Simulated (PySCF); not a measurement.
A molecule has these computed properties:

| Property | Result |
|---|---|
| orbital gap (PBE/def2-TZVP, PySCF; gas phase, geometry B3LYP-D3(BJ)/def2-SVP) | 3.72 eV |
| highest occupied level (PBE0/def2-TZVP, PySCF; gas phase, geometry B3LYP-D3(BJ)/def2-SVP) | -5.45 eV |
| dipole moment (PBE0/def2-TZVP, PySCF; gas phase, geometry B3LYP-D3(BJ)/def2-SVP) | 1.82 D |
| highest occupied level (PBE/def2-TZVP, PySCF; gas phase, geometry B3LYP-D3(BJ)/def2-SVP) | -4.35 eV |
| mean static polarisability (PBE0/def2-TZVP, PySCF; gas phase, geometry B3LYP-D3(BJ)/def2-SVP) | 65.5 bohr³ |
| orbital gap (PBE0/def2-TZVP, PySCF; gas phase, geometry B3LYP-D3(BJ)/def2-SVP) | 5.84 eV |
| dipole moment (PBE/def2-TZVP, PySCF; gas phase, geometry B3LYP-D3(BJ)/def2-SVP) | 1.78 D |
| mean static polarisability (PBE/def2-TZVP, PySCF; gas phase, geometry B3LYP-D3(BJ)/def2-SVP) | 67.5 bohr³ |

Task: Identify it.
A) C4H9FSi (SMILES C[C@H]1C[C@@]1(F)[SiH3])
B) C4H7FO (SMILES CO[C@@H]1C[C@@H]1F)
C) C5H6O2 (SMILES CC=C1OC=CO1)
D) C4H4OSe (SMILES O=C[C@@H]1C=C[Se]1)

Result: C, C5H6O2 (SMILES CC=C1OC=CO1). The others differ: C4H4OSe (SMILES O=C[C@@H]1C=C[Se]1) has orbital gap 2.82 eV (PBE/def2-TZVP, PySCF; gas phase, geometry ωB97X-D3(BJ)/def2-SVP) and highest occupied level -5.41 eV (PBE/def2-TZVP, PySCF; gas phase, geometry ωB97X-D3(BJ)/def2-SVP); C4H9FSi (SMILES C[C@H]1C[C@@]1(F)[SiH3]) has orbital gap 6.34 eV (PBE/def2-TZVP, PySCF; gas phase, geometry PBE-D3(BJ)/def2-SVP) and highest occupied level -6.53 eV (PBE/def2-TZVP, PySCF; gas phase, geometry PBE-D3(BJ)/def2-SVP); C4H7FO (SMILES CO[C@@H]1C[C@@H]1F) has orbital gap 6.25 eV (PBE/def2-TZVP, PySCF; gas phase, geometry PBE0-D3(BJ)/def2-SVP) and orbital gap 8.67 eV (PBE0/def2-TZVP, PySCF; gas phase, geometry PBE0-D3(BJ)/def2-SVP).
